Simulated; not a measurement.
HgO:
```
HgO
1.0
    6.58147     0.00000     0.00000
    0.00000     5.38607     0.00000
    0.00000     0.00000     3.47691
Hg O
4 4
Direct
  0.61448   0.75000   0.74976
  0.38552   0.25000   0.25024
  0.88552   0.25000   0.24976
  0.11448   0.75000   0.75024
  0.86380   0.75000   0.08518
  0.13620   0.25000   0.91482
  0.63620   0.25000   0.58518
  0.36380   0.75000   0.41482
```

Relaxed with LDA.

### Question
Give the Bader charges and basin volumes of the independent atoms, LDA in a plane-wave PAW code.

### Answer


```tsv
atom	Bader charge (e)	Bader volume (Å³)
Hg1	+0.90	19.4
O5	-0.90	11.5
```

Space group Pnma. The first step of the workflow began from a Materials Project structure, measured or hypothetical; the Crystallography Open Database files this formula in space group No. 62, but the cells were not matched. Whether it is the stable phase at ambient conditions was not checked. The cell was relaxed with LDA under the symmetry of its start; its stability against distortions is not shown here. A crystal of weakly bound chains computed without a dispersion correction: the cell and the soft elastic constants depend strongly on that. Scalar-relativistic: spin–orbit coupling is off unless named, which matters more the heavier the elements.

Potentials: the later of the program's two PAW sets.
